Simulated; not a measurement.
With plane-wave PAW PBEsol, Nb3Au in the A15 (Cr3Si type) structure (Pm-3n) relaxes to a = 5.175 Å. Its formation energy from the elements is -133 meV/atom, with no fitted shifts.

Electronic character: metallic (no gap). Gap from PBEsol with spin–orbit coupling: none (metallic).

The bulk modulus is 2000 kbar. The relaxed-ion elastic constants in GPa are C11 = 376, C12 = 113, C44 = 52.1. The elastic constants imply a Debye temperature near 334 K. The highest mode at Γ lies at 242 cm⁻¹.

The workflow started from a Materials Project entry (that database holds measured and hypothetical structures alike); the Crystallography Open Database files this formula in space group No. 223, but the cells were not matched. Whether it is the stable phase at ambient conditions was not checked. The PBEsol relaxation kept the symmetry of its start; whether a distortion lowers the energy is not shown. The run is not spin-polarised. As this level gives no gap, shear constants depend on the k-mesh and smearing (Fermi–Dirac, 0.1 eV here). As this level gives no gap, phonon frequencies hold no LO–TO term and depend on the k-mesh and smearing (Fermi–Dirac, 0.1 eV here). The references are the lowest solids computed at this level, not always the standard phases. Scalar-relativistic: spin–orbit coupling is off unless named, which matters more the heavier the elements.

Potentials: the later of the program's two PAW sets.
